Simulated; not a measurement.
A run. Input:

Input:
```yaml
crystal:
  lattice:
    - [4.85429, 0.0, 0.0]
    - [0.0, 4.85429, 0.0]
    - [0.0, 0.0, 4.85429]
  atoms:
    - { symbol: Y, position: [0.5, 0.0, 0.5] }
    - { symbol: Y, position: [0.0, 0.5, 0.5] }
    - { symbol: Y, position: [0.5, 0.5, 0.0] }
    - { symbol: Ga, position: [0.0, 0.0, 0.0] }
    - { symbol: C, position: [0.5, 0.5, 0.5] }
kpoints:
  mp_grid: { grid: [9, 9, 9] }
hamiltonian:
  xc: r2scan
  pseudopotentials: { paw: { folder: ./paw }, kind: paw }
scf:
  occupations: { method: gaussian, width: 0.05 }
relax:
  f_tol: 0.01
  max_steps: 60
  cell: { stress_tol: 0.008 }
output: { eigenvalues: true }
```

Output (shortened):

```
Pseudopotential: Y, paw, valence charge 11
Pseudopotential: Ga, paw, valence charge 13
Pseudopotential: C, paw, valence charge 4
Functional definition: r2SCAN
Crystal: 5 atoms, lattice volume = 114.387 Å³
Basis set: ecut = 500 eV, 2945 PW (Γ), exchange–correlation on 144×144×144 points (64 copies of the dense FFT grid, shifted against one another)
Bands: 30, of which v1, the nominal top of the filled ones, is band 25 counted from 1 (24 counted from 0)
Symmetry: 48 space group operations
Space group: Pm-3m (ITA 221), of the structure as read, at distance tolerance 4.9e-5 Å
k-points: 35 of 729
SCF iter   1: F=—  HF=-15625.655485 eV  |F-HF|=—  |Δ(HF+E_count)|=         —  Δρ=5.84e-2  dr2=8.85e0  dr2_τ=5.46e-1  ethr=3.10e-3  ⟨swp⟩=5.8  Hψ=3976  notcnv=0
preconditioner: auto → Kerker (q_TF=auto, 2.377 Å⁻¹)
SCF iter   2: F=—  HF=-15624.349315 eV  |F-HF|=—  |Δ(HF+E_count)|=    1.31e0  Δρ=2.55e-2  dr2=1.53e0  dr2_τ=9.68e-2  ethr=3.10e-3  ⟨swp⟩=2.5  Hψ=1974  notcnv=0  defer=27
SCF iter   3: F=—  HF=-15624.250562 eV  |F-HF|=—  |Δ(HF+E_count)|=   9.88e-2  Δρ=1.25e-2  dr2=2.37e-1  dr2_τ=4.21e-3  ethr=3.05e-3  ⟨swp⟩=2.0  Hψ=1754  notcnv=0  defer=30
SCF iter   4: F=—  HF=-15624.265596 eV  |F-HF|=—  |Δ(HF+E_count)|=   1.50e-2  Δρ=6.61e-3  dr2=4.64e-2  dr2_τ=1.90e-3  ethr=4.75e-4  ⟨swp⟩=2.1  Hψ=1630  notcnv=0  defer=30
SCF iter   5: F=—  HF=-15624.258379 eV  |F-HF|=—  |Δ(HF+E_count)|=   7.22e-3  Δρ=1.72e-3  dr2=3.84e-3  dr2_τ=1.02e-4  ethr=9.27e-5  ⟨swp⟩=2.0  Hψ=1620  notcnv=0  defer=30
SCF iter   6: F=—  HF=-15624.259590 eV  |F-HF|=—  |Δ(HF+E_count)|=   1.21e-3  Δρ=5.52e-4  dr2=3.12e-4  dr2_τ=7.07e-6  ethr=7.68e-6  ⟨swp⟩=2.9  Hψ=2030  notcnv=0  defer=30
SCF iter   7: F=—  HF=-15624.259720 eV  |F-HF|=—  |Δ(HF+E_count)|=   1.30e-4  Δρ=2.10e-4  dr2=6.51e-5  dr2_τ=9.30e-7  ethr=6.24e-7  ⟨swp⟩=2.0  Hψ=1470  notcnv=0  defer=30
SCF iter   8: F=—  HF=-15624.259727 eV  |F-HF|=—  |Δ(HF+E_count)|=   7.00e-6  Δρ=4.84e-5  dr2=2.15e-6  dr2_τ=4.75e-8  ethr=1.30e-7  ⟨swp⟩=2.1  Hψ=1334  notcnv=0  defer=30
SCF iter  10: F=-15624.259728 eV  HF=-15624.259728 eV  |F-HF|=7.05e-9  |Δ(HF+E_count)|=   1.10e-7  Δρ=3.47e-6  dr2=1.16e-8  dr2_τ=1.14e-9  ethr=2.00e-10  ⟨swp⟩=9.7  Hψ=4094  notcnv=0
the search or the solves at the SCF's close seem to have found levels that the self-consistency loop had missed (the run counts 1) …
SCF 1 converged in 10 iterations: F = -15624.259728 eV  dr2 = 1.16e-8
relax step   1: F+E_penalty+E_count = -15624.25972823 eV  Δ(F+E_penalty+E_count) = +0.000e0 eV  max|allowed force component| = 0.0 eV/Å  Δτ_max = 0.0000 Å  P = +0.024 GPa  Ω = 114.387 Å³  (10 SCF iters, dr2 threshold 1.00e-7 eV, accepted)
Crystal: 5 atoms, lattice volume = 114.454 Å³
iter 1 solved again at ethr=2.07e-8 eV; its pass at ethr=3.10e-3 eV (dr2=1.03e-5 eV) is discarded
SCF iter   1: F=—  HF=-15624.259693 eV  |F-HF|=—  |Δ(HF+E_count)|=         —  Δρ=6.12e-5  dr2=9.65e-6  dr2_τ=9.16e-6  ethr=2.07e-8  ⟨swp⟩=2.0  Hψ=4858  notcnv=0
preconditioner: auto → Kerker (q_TF=auto, 2.377 Å⁻¹)
SCF iter   2: F=—  HF=-15624.259708 eV  |F-HF|=—  |Δ(HF+E_count)|=   1.46e-5  Δρ=2.28e-5  dr2=1.88e-6  dr2_τ=8.05e-8  ethr=1.93e-8  ⟨swp⟩=3.0  Hψ=1756  notcnv=0
SCF iter   3: F=—  HF=-15624.259709 eV  |F-HF|=—  |Δ(HF+E_count)|=   1.54e-6  Δρ=9.61e-6  dr2=1.93e-7  dr2_τ=6.00e-9  ethr=3.75e-9  ⟨swp⟩=2.0  Hψ=1322  notcnv=0
SCF iter   4: F=—  HF=-15624.259709 eV  |F-HF|=—  |Δ(HF+E_count)|=   4.91e-9  Δρ=5.57e-6  dr2=6.37e-8  dr2_τ=2.43e-9  ethr=3.87e-10  ⟨swp⟩=2.0  Hψ=1505  notcnv=0
SCF iter   5: F=—  HF=-15624.259709 eV  |F-HF|=—  |Δ(HF+E_count)|=   1.75e-8  Δρ=1.71e-6  dr2=8.63e-9  dr2_τ=3.54e-10  ethr=1.27e-10  ⟨swp⟩=2.0  Hψ=1493  notcnv=0
SCF iter   6: F=—  HF=-15624.259709 eV  |F-HF|=—  |Δ(HF+E_count)|=  4.46e-10  Δρ=1.12e-6  dr2=2.31e-9  dr2_τ=8.39e-11  ethr=1.73e-11  ⟨swp⟩=2.0  Hψ=1505  notcnv=0
SCF iter   7: F=-15624.259709 eV  HF=-15624.259709 eV  |F-HF|=7.28e-12  |Δ(HF+E_count)|=  9.64e-11  Δρ=2.29e-7  dr2=8.75e-11  dr2_τ=5.20e-13  ethr=2.84e-12  ⟨swp⟩=4.0  Hψ=3312  notcnv=0
SCF 2 converged in 7 iterations: F = -15624.259709 eV  dr2 = 8.75e-11
relax step   2: F+E_penalty+E_count = -15624.25970947 eV  Δ(F+E_penalty+E_count) = +1.876e-5 eV  max|allowed force component| = 0.0 eV/Å  Δτ_max = 0.0000 Å  P = -0.026 GPa  Ω = 114.454 Å³  energy of the carried Pulay correction = -1.842e-5 eV  (7 SCF iters, …
Crystal: 5 atoms, lattice volume = 114.420 Å³
iter 1 solved again at ethr=5.63e-9 eV; its pass at ethr=3.10e-3 eV (dr2=2.81e-6 eV) is discarded
SCF iter   1: F=—  HF=-15624.259718 eV  |F-HF|=—  |Δ(HF+E_count)|=         —  Δρ=3.19e-5  dr2=2.63e-6  dr2_τ=2.48e-6  ethr=5.63e-9  ⟨swp⟩=2.0  Hψ=4832  notcnv=0
preconditioner: auto → Kerker (q_TF=auto, 2.377 Å⁻¹)
SCF iter   2: F=—  HF=-15624.259722 eV  |F-HF|=—  |Δ(HF+E_count)|=   4.29e-6  Δρ=1.20e-5  dr2=5.20e-7  dr2_τ=2.16e-8  ethr=5.26e-9  ⟨swp⟩=3.0  Hψ=1762  notcnv=0
SCF iter   3: F=—  HF=-15624.259722 eV  |F-HF|=—  |Δ(HF+E_count)|=   8.70e-8  Δρ=5.03e-6  dr2=5.40e-8  dr2_τ=1.62e-9  ethr=1.04e-9  ⟨swp⟩=2.0  Hψ=1322  notcnv=0
SCF iter   4: F=—  HF=-15624.259722 eV  |F-HF|=—  |Δ(HF+E_count)|=   2.68e-9  Δρ=2.93e-6  dr2=1.75e-8  dr2_τ=6.53e-10  ethr=1.08e-10  ⟨swp⟩=2.0  Hψ=1505  notcnv=0
SCF iter   5: F=—  HF=-15624.259722 eV  |F-HF|=—  |Δ(HF+E_count)|=   4.99e-9  Δρ=8.99e-7  dr2=2.46e-9  dr2_τ=9.41e-11  ethr=3.49e-11  ⟨swp⟩=2.0  Hψ=1493  notcnv=0
SCF iter   6: F=—  HF=-15624.259722 eV  |F-HF|=—  |Δ(HF+E_count)|=  1.24e-10  Δρ=6.22e-7  dr2=7.04e-10  dr2_τ=2.58e-11  ethr=4.92e-12  ⟨swp⟩=2.0  Hψ=1505  notcnv=0
SCF iter   7: F=—  HF=-15624.259722 eV  |F-HF|=—  |Δ(HF+E_count)|=  3.46e-11  Δρ=1.32e-7  dr2=2.91e-11  dr2_τ=1.44e-13  ethr=1.41e-12  ⟨swp⟩=2.1  Hψ=1349  notcnv=0
SCF iter   8: F=—  HF=-15624.259722 eV  |F-HF|=—  |Δ(HF+E_count)|=  5.46e-12  Δρ=5.38e-8  dr2=5.45e-12  dr2_τ=2.75e-13  ethr=1.00e-12  ⟨swp⟩=1.0  Hψ=1050  notcnv=0
SCF iter   9: F=-15624.259722 eV  HF=-15624.259722 eV  |F-HF|=5.46e-12  |Δ(HF+E_count)|=  3.64e-12  Δρ=1.22e-8  dr2=2.65e-13  dr2_τ=8.81e-15  ethr=1.00e-12  ⟨swp⟩=5.0  Hψ=4006  notcnv=0
SCF 3 converged in 9 iterations: F = -15624.259722 eV  dr2 = 2.65e-13
relax step   3: F+E_penalty+E_count = -15624.25972176 eV  Δ(F+E_penalty+E_count) = +6.471e-6 eV  max|allowed force component| = 0.0 eV/Å  Δτ_max = 0.0000 Å  P = +0.000 GPa  Ω = 114.420 Å³  energy of the carried Pulay correction = -8.892e-6 eV  (9 SCF iters, accepted)
Crystal: 5 atoms, lattice volume = 114.420 Å³
iter 1 solved again at ethr=4.88e-8 eV; its pass at ethr=3.10e-3 eV (dr2=2.44e-5 eV) is discarded
SCF iter   1: F=—  HF=-15624.259747 eV  |F-HF|=—  |Δ(HF+E_count)|=         —  Δρ=1.47e-6  dr2=3.89e-10  dr2_τ=1.90e-9  ethr=4.88e-8  ⟨swp⟩=3.5  Hψ=7145  notcnv=0
preconditioner: auto → Kerker (q_TF=auto, 2.377 Å⁻¹)
SCF iter   2: F=—  HF=-15624.259745 eV  |F-HF|=—  |Δ(HF+E_count)|=   1.75e-6  Δρ=8.83e-7  dr2=2.47e-10  dr2_τ=8.48e-11  ethr=1.00e-12  ⟨swp⟩=3.4  Hψ=2766  notcnv=0
SCF iter   3: F=—  HF=-15624.259745 eV  |F-HF|=—  |Δ(HF+E_count)|=  1.11e-10  Δρ=3.19e-7  dr2=2.87e-11  dr2_τ=1.39e-11  ethr=1.00e-12  ⟨swp⟩=2.0  Hψ=1402  notcnv=0
SCF iter   4: F=—  HF=-15624.259745 eV  |F-HF|=—  |Δ(HF+E_count)|=  9.09e-12  Δρ=5.55e-8  dr2=3.70e-12  dr2_τ=5.23e-13  ethr=1.00e-12  ⟨swp⟩=1.0  Hψ=1050  notcnv=0
SCF iter   5: F=-15624.259745 eV  HF=-15624.259745 eV  |F-HF|=3.64e-12  |Δ(HF+E_count)|=  5.46e-12  Δρ=2.33e-8  dr2=2.90e-13  dr2_τ=4.04e-14  ethr=1.00e-12  ⟨swp⟩=5.3  Hψ=3760  notcnv=0
SCF 4 converged in 5 iterations: F = -15624.259745 eV  dr2 = 2.90e-13
relax step   4: F+E_penalty+E_count = -15624.25974529 eV  Δ(F+E_penalty+E_count) = -2.352e-5 eV  max|allowed force component| = 0.0 eV/Å  Δτ_max = 0.0000 Å  P = +0.000 GPa  Ω = 114.420 Å³  stress off target by 5.72e-5 GPa  SCF on the basis re-selected at this …
basis re-selected at this cell: Δ(F+E_penalty+E_count) = -2.352e-5 eV, ΔP = +0.000 GPa vs the last step
the relaxation is at rest under the 48 symmetry operations that the run kept from its start: a minimum is not shown …
SCF converged after 5 iterations
Stability not checked: this state was not tested for a lower state beside it, because too few of the mixer's solves of this state at the end of the SCF gave a …
Free energy (F): -15624.259745 eV
Harris-Foulkes:  -15624.259745 eV  (|F-HF|=3.64e-12)
Internal energy: -15624.259139 eV  (E = F + TS)
E sigma→0 (E₀):  -15624.259442 eV
Entropy (-TS):   -0.000607 eV (-0.121 meV/atom)
Fermi energy:    9.939690 eV
--- Per-component energies (eV) ---
  E_band       = -369.707845
  E_kinetic    = 1145.022465
  E_local      = -3200.371907  (includes V_loc(G=0)·N_el)
  E_nonlocal   = 8.841458
  E_hartree    = 1486.132400
  E_xc         = -626.422329
  E_vxc        = -812.483384  (∫ρ·V_xc dr)
  E_paw        = -10600.744738  (= ΣΔE_a)
  E_vpaw       = -526.825981  (= ΣTr[D̂ρ^β])
  E_aug_tail   = 0.000048  (compensation charges beyond the density's cutoff)
  E_vtau       = 43.844636  (kinetic-family band-sum trace: ∫τ·v_τ [+ j·A + Jᵃ·Aᵃ] dr)
  E_ewald      = -3835.576839
  E_core_change = -1.139697  (= ΣΔE_core)
  E_smearing   = -0.000607  (= −TS)
  E_closure    =  0.000000  (closes the sum)
  Σ components = -15624.259745   (vs F -15624.259745, Δ=0.00e0)
  [band-id]    e_kinetic+e_local+e_nonlocal+2·e_hartree+e_vxc+e_vpaw+e_augmentation_tail+e_vtau = -369.707865   (vs E_band -369.707845, Δ=-1.99e-5)
--- Forces (eV/Å), atoms counted from 1 ---
  atom   1  Y      0.00000000     0.00000000     0.00000000
  atom   2  Y      0.00000000     0.00000000     0.00000000
  atom   3  Y      0.00000000     0.00000000     0.00000000
  atom   4  Ga     0.00000000     0.00000000     0.00000000
  atom   5  C      0.00000000     0.00000000     0.00000000
  max |Σ_I F_I| component: 0.0 eV/Å
--- Stress (GPa, compression-positive) ---
        0.000057       0.000000       0.000000
        0.000000       0.000057       0.000000
        0.000000       0.000000       0.000057
  P = ⅓ Tr σ = 0.0001 GPa (0.001 kbar)
--- Band table (eV; the first three rows and the last of 35) ---
  k-point 0: bands = ["-33.8017", "-33.6803", "-33.6803", "-13.4338", "-13.4338", "-13.4338", "-13.1043", "-13.1043", "-13.1043", "-12.8138", "-12.8138", "-12.8138", "-4.1132", "-4.1132", "-4.1132", "-4.1103", "-4.1103", "-0.6767", "3.4935", "9.4821", …
  k-point 1: bands = ["-33.7984", "-33.6836", "-33.6803", "-13.4236", "-13.4236", "-13.4205", "-13.1078", "-13.1078", "-13.1060", "-12.8365", "-12.8214", "-12.8214", "-4.1131", "-4.1127", "-4.1127", "-4.1099", "-4.1096", "-0.5985", "3.5635", "8.9399", …
  k-point 2: bands = ["-33.7892", "-33.6927", "-33.6802", "-13.3952", "-13.3952", "-13.3812", "-13.1188", "-13.1188", "-13.1101", "-12.8994", "-12.8408", "-12.8408", "-4.1130", "-4.1115", "-4.1115", "-4.1089", "-4.1078", "-0.3896", "3.7559", "8.2062", …
  k-point 34: bands = ["-33.7223", "-33.7187", "-33.7187", "-13.7253", "-13.4082", "-13.4057", "-13.4057", "-12.9301", "-12.9301", "-12.9271", "-12.7342", "-12.7342", "-4.1142", "-4.1142", "-4.1142", "-4.1020", "-4.1020", "1.5373", "4.4771", "6.4235", …
--- Relaxed structure (3 steps of the walk, 2 accepted, 1 SCFs on fresh bases) ---
  F+E_penalty+E_count = -15624.25974529 eV   max|allowed force component| = 0.0 eV/Å   (the final SCF, on the basis selected at the relaxed cell)
  cell:  # Å, volume = 114.4196 Å³
    - [4.854748741700527, 0.0, 0.0]
    - [0.0, 4.854748741700527, 0.0]
    - [0.0, 0.0, 4.854748741700527]
  atoms:
    - { symbol: Y, position: [0.49999999999999994, -5.861790628718137e-48, 0.49999999999999994] }
    - { symbol: Y, position: [-2.961957851724171e-47, 0.49999999999999994, 0.49999999999999994] }
    - { symbol: Y, position: [0.49999999999999994, 0.49999999999999994, -9.321705730495888e-48] }
    - { symbol: Ga, position: [-2.961896820818854e-47, 2.405601478837648e-48, 8.720305360786475e-48] }
    - { symbol: C, position: [0.49999999999999994, 0.49999999999999994, 0.49999999999999994] }
```

Cost: very roughly 80 core-seconds on shared cores.

The workflow started from a Materials Project entry (that database holds measured and hypothetical structures alike); the Crystallography Open Database copy checked does not list it. Whether it is the stable phase at ambient conditions was not checked. The cell was relaxed with r²SCAN under the symmetry of its start; whether a distortion lowers the energy is not shown. The run is not spin-polarised. Scalar-relativistic: spin–orbit coupling is off unless named, which matters more the heavier the elements.

Potentials: the earlier of the program's two PAW sets. The files were generated under PBE; for other functionals the program regenerates the frozen cores, and for LDA and PBEsol the local potential too.

The program is a plane-wave DFT code.
